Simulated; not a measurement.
Given:

NbSiO:
```yaml
crystal:
  lattice:
    - [3.28193, 0.00000, 0.00000]
    - [0.00000, 3.28193, 0.00000]
    - [0.00000, 0.00000, 6.93979]
  atoms:
    - { symbol: Nb, position: [0.00000, 0.50000, 0.70156] }
    - { symbol: Nb, position: [0.50000, 0.00000, 0.29844] }
    - { symbol: Si, position: [0.00000, 0.00000, 0.00000] }
    - { symbol: Si, position: [0.50000, 0.50000, 0.00000] }
    - { symbol: O, position: [0.50000, 0.00000, 0.60887] }
    - { symbol: O, position: [0.00000, 0.50000, 0.39113] }
```

This is the PBE-relaxed structure.

**Question.** All from DFT-PBE with PAW potentials, unless another level is named. Give the electronic character.

**Answer.** metallic (no gap).

**Question.** Predict the formation energy from the elements (no fitted shifts).

**Answer.** -1.08 eV/atom.

**Question.** Give the density of states at the Fermi level.

**Answer.** 0.73 states/eV per atom (mean over ±0.08 eV).

Space group P4/nmm. The start of the workflow was typed in or built on a structure type; neither database checked (COD, Materials Project) lists it. Its standing as an ambient phase is unchecked. Symmetry was held in the PBE relaxation; whether a distortion lowers the energy is not shown. The workflow began spin-polarised and lost its moments. The references are the lowest solids computed at this level, not always the standard phases (solids in place of the gases). Scalar-relativistic: spin–orbit coupling is off unless named, which matters more the heavier the elements.

Potentials: the later of the program's two PAW sets.
